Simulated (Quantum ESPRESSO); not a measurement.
CsTlF3, space group Fm-3m (No. 225):

```xyz
10
Lattice="0.0000 4.7800 4.7800 4.7800 0.0000 4.7800 4.7800 4.7800 0.0000" Properties=species:S:1:pos:R:3 pbc="T T T"
Cs     7.1700     7.1700     7.1700
Cs     2.3900     2.3900     2.3900
Tl     4.7800     4.7800     4.7800
Tl     0.0000     0.0000     0.0000
F      2.1764     4.7800     4.7800
F      7.3835     4.7800     4.7800
F      4.7800     2.1764     4.7800
F      4.7800     7.3835     4.7800
F      4.7800     4.7800     2.1764
F      4.7800     4.7800     7.3835
```
The geometry is a computed Materials Project entry, not a measured one. It is CsTlF3 in Fm-3m; whether this form has been observed was not checked. Stability against distortions was not tested. Forces on the atoms reach 0.20 eV/Å at this level.

```tsv
site	Wyckoff letter	site symmetry
Cs	c	-43m
Tl1	b	m-3m
Tl2	a	m-3m
F	e	4mm
```

Cores are frozen. Against all-electron runs on small test molecules, this scheme's |Vzz| missed by −6 to +4 % (−29 % in KF) on F.

### Question
Where does symmetry force the field gradient to vanish or to be axial, and what does the PAW reconstruction of the field gradient on a scalar-relativistic PBE ground state (a modified build of Quantum ESPRESSO, JTH datasets) give?

### Answer
| site | by symmetry | Vzz (a.u.) | η_Q |
|---|---|---|---|
| Cs | vanishes (cubic site) | 0 | – |
| Tl1 | vanishes (cubic site) | 0 | – |
| Tl2 | vanishes (cubic site) | 0 | – |
| F | axial, η = 0 (an axis of order 3 or more) | 1.048 | 0.00 |
